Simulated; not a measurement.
The start is a relaxed SnO2 cell shaken by Gaussian noise of σ = 0.08 Å a coordinate. The cell and all atomic positions are relaxed at zero pressure with PBEsol (plane waves to 420 eV, PAW, scalar-relativistic). The first steps use a coarse 4×4×4 k-mesh.

Initial structure:
```yaml
crystal:
  lattice:
    - [5.11147, 0.00000, 0.00000]
    - [0.00000, 5.11147, 0.00000]
    - [0.00000, 0.00000, 5.11147]
  atoms:
    - { symbol: Sn, position: [0.98626, 0.97482, 0.00720] }
    - { symbol: Sn, position: [0.50349, 0.50617, 0.99520] }
    - { symbol: Sn, position: [0.01295, 0.50091, 0.51663] }
    - { symbol: Sn, position: [0.47301, 0.00271, 0.50675] }
    - { symbol: O, position: [0.34339, 0.36820, 0.32970] }
    - { symbol: O, position: [0.82627, 0.18794, 0.66882] }
    - { symbol: O, position: [0.65680, 0.86972, 0.19554] }
    - { symbol: O, position: [0.18310, 0.66382, 0.85091] }
    - { symbol: O, position: [0.67778, 0.63167, 0.65604] }
    - { symbol: O, position: [0.16337, 0.84313, 0.34620] }
    - { symbol: O, position: [0.33357, 0.15824, 0.84618] }
    - { symbol: O, position: [0.84642, 0.32388, 0.13434] }
```

Which atoms feel the largest initial force, and how large is it?

3.40 eV/Å, on O9 (atoms numbered as listed).

By how much does the energy per atom fall from start to end?

0.14 eV/atom.

Does it find its way back to the structure it was made from?

The parent structure is recovered, Pa-3 (No. 205).

How do the shortest distances between atoms change?

The closest pairs of elements (up to four, under 3.6 Å), start → end: O–Sn 1.96 → 2.09 Å; O–O 2.39 → 2.71 Å; Sn–Sn 3.44 → 3.61 Å.

Is the relaxed structure metallic? Give its gap.

0.86 eV, indirect (valence top at k = (0, 0.2, 0.4), conduction bottom at Γ) (no spin-orbit coupling).

Final structure:

Space group Pa-3 (No. 205); a = b = c = 5.111 Å, α = β = γ = 90.00°

```tsv
atom	site	symmetry	x	y	z
Sn	4a	.-3.	0.0000	0.0000	0.0000
O	8c	.3.	0.3393	0.3393	0.3393
```

Final values are on a 5×5×5 k-mesh of the relaxed cell. No spin polarisation in the result.

The first start was generated by placing the elements on the sites of a structure type. Materials Project lists a structure of SnO2 in the same space group, Pa-3 (No. 205); the sites were not compared with it, nor with measured phases. Known forms of SnO2 include space group No. 136.
